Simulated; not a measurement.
Data:

Ti2Cu:
```xyz
3
Lattice="-1.4323 1.4323 5.2346 1.4323 -1.4323 5.2346 1.4323 1.4323 -5.2346" Properties=species:S:1:pos:R:3 pbc="T T T"
Ti     0.0000     0.0000     6.9231
Ti     0.0000     0.0000     3.5461
Cu     0.0000     0.0000     0.0000
```

This is the LDA-relaxed structure.

**Question.** All from DFT-LDA with PAW potentials, unless another level is named. Estimate the highest zone-centre frequency.

**Answer.** 300 cm⁻¹.

**Question.** Next, the bulk modulus (Birch–Murnaghan fit)?

**Answer.** 147 GPa.

Space group I4/mmm (MoSi2 or CaC2 type). The first step of the workflow began from a Materials Project structure, measured or hypothetical; the Crystallography Open Database copy checked does not list it. Whether it is the stable phase at ambient conditions was not checked. The cell was relaxed with LDA under the symmetry of its start; whether a distortion lowers the energy is not shown. No spin polarisation was allowed. As this level gives no gap, phonon frequencies hold no LO–TO term and depend on the k-mesh and smearing (Fermi–Dirac, 0.1 eV here).

Potentials: the later of the program's two PAW sets.
